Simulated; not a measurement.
**Solids that conduct heat least**

A comparison from first-principles data. The layers that confine heat around a phase-change memory cell, and thermal barrier coatings, want the lowest attainable thermal conductivity.

The yardstick is MgO. High-temperature limit of the Cahill–Pohl model. A layer 20 nm thick carries 3 GW/m².

**Data**

Where the numbers come from: v_l, v_t, Young's modulus: PBE, elastic tensor, Hill average; volume per atom: PBE, relaxed cell; gap: PBE.

The figures follow from the printed values by these rules: κ_min = k_B n^(2/3)(v_l + 2v_t)/2.48 = 0.5567 (v_l + 2v_t)/V^(2/3); drop = flux × thickness/κ_min; relative value = κ_min/κ_min,ref.

| crystal | v_l (km/s) | v_t (km/s) | V (Å³/atom) | Young's modulus (GPa) | E_g (eV) | κ_min (W/(m·K)) | temperature drop (K) | κ_min (relative) |
|---|---|---|---|---|---|---|---|---|
| AlSb (zinc blende) | 4.64 | 2.66 | 30.15 | 72.8 | 1.24 | 0.572 | 100 | 0.22 |
| Li2O (anti-fluorite) | 9.21 | 5.82 | 8.25 | 158 | 4.98 | 2.843 | 21 | 1.10 |
| 3C-SiC | 12.06 | 7.66 | 10.50 | 432 | 1.37 | 3.179 | 19 | 1.23 |
| MgO (rock salt), reference | 9.36 | 5.80 | 9.62 | 278 | 4.46 | 2.580 | 23 | 1.00 |
| AlN (zinc blende) | 10.51 | 6.13 | 10.67 | 298 | 3.31 | 2.615 | 23 | 1.01 |
| 4H-BN | 15.95 | 10.50 | 5.96 | 853 | 5.50 | 6.258 | 9.6 | 2.43 |

Started from generated or typed cells, with no claim that the phase is known: 4H-BN. Runs started from generated or typed cells of the structure named: AlSb; 3C-SiC; AlN. MgO was started from a generated cinnabar-type cell and ended in the rock-salt structure. Over 15 meV/atom above the lowest phase of their formula at hand: AlN (24 meV/atom, r²SCAN), 4H-BN (68 meV/atom, r²SCAN). Spin–orbit coupling is left out unless named; in separate runs it moves the gap by AlSb −0.21 eV (r²SCAN).

**Worked example**

The steps for 3C-SiC:

- κ_min = 0.5567 × (12.06 + 2 × 7.66)/10.50^(2/3) = 3.179 W/(m·K)
- temperature drop: 3 GW/m² × 20 nm/3.179 = 19 K
- relative κ_min: 3.179/2.580 = 1.23

**Result**

In order of relative κ_min, lowest first: AlSb (0.22 ± 0.0098), MgO (1.00 ± 0.044) ≈ AlN (1.01 ± 0.045), Li2O (1.10 ± 0.049), 3C-SiC (1.23 ± 0.055), 4H-BN (2.43 ± 0.11). The ± follows from allowances picked for this note (v_l 5 %, v_t 5 %, volume per atom 4 %), carried to first order and added in quadrature, each row's own inputs moving alone; ≈ joins neighbours closer than their two ± added in quadrature. 1 of the 5 others clearly beat the reference on this figure.

κ_min rises with Young's modulus in these rows (rank correlation 0.83 over 6 rows). The usual reason: stiff bonds mean fast sound. κ_min falls with volume per atom in these rows (rank correlation −0.71 over 6 rows). The usual reason: large atoms bring long, soft bonds and fewer oscillators per volume.

**Caveats**

κ_min estimates the floor for disordered forms near or above the Debye temperature; it is no prediction for the crystal, which as a rule conducts more, and far more where bonds are stiff. Only crystals with gaps over 1.2 eV at this level were drawn, so that electrons carry little heat when undoped. Where several phases of a formula are at hand, those over 0.1 eV/atom above the lowest were not drawn (by r²SCAN where it compared them, else by the largest value; a layered or molecular lowest phase counts only with a dispersion term); other phases could lie lower still. Crystals of Pb, Bi, Tl or Hg, those whose gap spin–orbit coupling moves by over 0.3 eV, and those of Te, I or Sb with no such test at hand were not drawn. Rows were sampled with a lean to familiar crystals, related or not, whatever their agreement with measurement; tables with many equal figures were not kept. Limits of the draw: no hydrogen; for moduli and speeds, an anisotropy index under 2.5, no layered crystals; no unfamiliar magnets, and cubic perovskites only if shown or known to be stable. As a rule kept out of such tables: 4f compounds, open-shell compounds run without a Hubbard term, cells found unstable in the tests at hand, cells close to a higher symmetry, and runs set to a pressure or over 12 % in volume from the crystal's fullest run.
